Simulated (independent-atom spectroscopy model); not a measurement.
# BaYZn₃GaO₇: ion backscattering

Material: BaYZn₃GaO₇, density 5.384 g/cm³ (from a DFT-relaxed cell). Simulated ion backscattering from a thin film (Rutherford cross sections with L'Ecuyer screening, mean atomic weights, no energy loss or resonances); ideal resolution, and atoms about as light as the ion give no peak.

Input settings:

```yaml
task: "rbs"
elements: ["Ba", "Y", "Zn", "Ga", "O"]
counts: [1, 1, 3, 1, 7]
density: 5.384   # g/cm^3
ion: "He"
ion_energy: 1.0   # MeV
scattering_angle: 160   # deg
```

Conditions: 1 MeV ⁴He ions, scattering angle 160°.

```
energy (keV)  assignment  relative intensity  kinematic factor  cross section (b/sr)
         371           O                12.9            0.3708                 0.312
         788          Zn                86.7            0.7884                  4.88
         800          Ga                30.9            0.8001                  5.21
         840           Y                48.8            0.8396                  8.24
         893          Ba               100.0            0.8931                  16.9
```
